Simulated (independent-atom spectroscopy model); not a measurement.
**Electron backscattering and penetration of La₃AlCrS₇**

Material: La₃AlCrS₇, density 4.376 g/cm³ (from a DFT-relaxed cell). Monte Carlo simulation with 6000 electron tracks, free-atom Dirac elastic cross sections and the Joy-Luo stopping power; no straggling, secondaries or channelling.

Beam tilt 70° from the normal.

| beam (keV) | backscatter coefficient | mean exit energy / beam energy | depth holding 99 % of tracks (nm) | median deposition depth (nm) | radius holding 90 % of exits (nm) |
| --- | --- | --- | --- | --- | --- |
| 7 | 0.59 | 0.80 | 340 | 80 | 210 |
| 15 | 0.62 | 0.82 | 1200 | 280 | 680 |
| 20 | 0.63 | 0.83 | 1900 | 460 | 1100 |

Run: 1.3 s of CPU time on 1 thread of Intel(R) Xeon(R) Processor @ 2.60GHz (shared host), peak memory 0.87 GiB.
